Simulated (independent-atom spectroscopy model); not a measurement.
X-ray reflectivity of TiO₂ / ZnO / Fe / InP

Calculated: specular X-ray reflectivity by Parratt recursion with Névot-Croce roughness and Henke factors; no beam divergence or background; θ is the grazing angle of incidence, not 2θ. Photon energy 6930.3 eV; layers from the top.

```csv
layer,density (g/cm³),thickness (nm),roughness of its top (nm)
TiO₂,4.05,19.8,0.23
ZnO,5.11,4.78,0.17
Fe,7.47,7.99,0.81
InP,4.81,substrate,0.63
```

(θ (°), log₁₀ R): (0.080, -0.01), (0.110, -0.02), (0.140, -0.03), (0.170, -0.03), (0.200, -0.04), (0.230, -0.05), (0.260, -0.07), (0.290, -0.10), (0.320, -0.16), (0.350, -0.44), (0.380, -1.04), (0.410, -0.48), (0.440, -0.82), (0.470, -2.35), (0.500, -1.42), (0.530, -1.28), (0.560, -1.65), (0.590, -2.59), (0.620, -2.25), (0.650, -1.98), (0.680, -2.16), (0.710, -2.67), (0.740, -2.77), (0.770, -2.49), (0.800, -2.53), (0.830, -2.82), (0.860, -2.94), (0.890, -2.70), (0.920, -2.63), (0.950, -2.86), (0.980, -3.61), (1.010, -3.64), (1.040, -2.94), (1.070, -2.76), (1.100, -2.84), (1.130, -3.21), (1.160, -3.92), (1.190, -3.81), (1.220, -3.44), (1.250, -3.40), (1.280, -3.52), (1.310, -3.58), (1.340, -3.50), (1.370, -3.50), (1.400, -3.70), (1.430, -4.17), (1.460, -4.23), (1.490, -3.80), (1.520, -3.63), (1.550, -3.69)

The reflectivity stays below one half from 0.35° on. Away from its ends the grid shows 9 minima deeper than 0.02 in log₁₀ R, and log₁₀ R is -3.7 at 1.55°.
